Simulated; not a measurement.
Given:

ZrSi2 (C49 type, space group Cmcm)

```
ZrSi2
1.0
    1.85222    -7.39608     0.00000
    1.85222     7.39608     0.00000
    0.00000     0.00000     3.67894
Si Zr
4 2
Cartesian
  1.85222  -6.60976   2.75920
  1.85222   6.60976   0.91973
  1.85222   3.70120   2.75920
  1.85222  -3.70120   0.91973
  1.85222  -1.55869   2.75920
  1.85222   1.55869   0.91973
```

Scan: atom 4 (Si, nearest neighbour Si at 2.610 Å; its periodic images, 3.7 Å or more away, move with it) is displaced along Cartesian x, direction (1.000, 0.000, 0.000) in Cartesian axes, by s. The other atoms stay.

These are PBE (plane waves to 420 eV, PAW, scalar-relativistic) values and carry that method's errors. k mesh 10×10×10 (Γ-centred), Fermi-Dirac smearing 0.05 eV. The energy includes the smearing's −TS. With partly filled bands, energies and forces of such displacements shift with the k mesh and the smearing. Relaxed ZrSi2 has the space group of a phase filed in the COD or a table of measured cells, and wasn't matched to it further. ZrSi2 is run without spin polarisation. ZrSi2 was relaxed with its symmetry unable to fall. ΔE is measured from the undisplaced structure.

The scan covers s from -0.520 to 0.520 Å in 11 points.

Problem. Is this a single well or a double well?

Solution. A single well with its minimum at or next to zero displacement.

Problem. Is the energy the same for equal positive and negative displacements?

Solution. Even: the same for both signs. With its periodic images moving along, the atom's site symmetry in this cell is mm2.

Problem. What is the energy change at s = 0.520 Å?

Solution. 765 meV/cell.

Problem. What force acts on the atom along the line at s = -0.520 Å?

Solution. 3.34 eV/Å.

Problem. What is the force constant k = d²E/ds² of this move at s = 0?

Solution. 4.76 eV/Å².

(A displaced cell: forces are minus the slopes of the energy, force constants its curvatures, and phonons follow from these.)
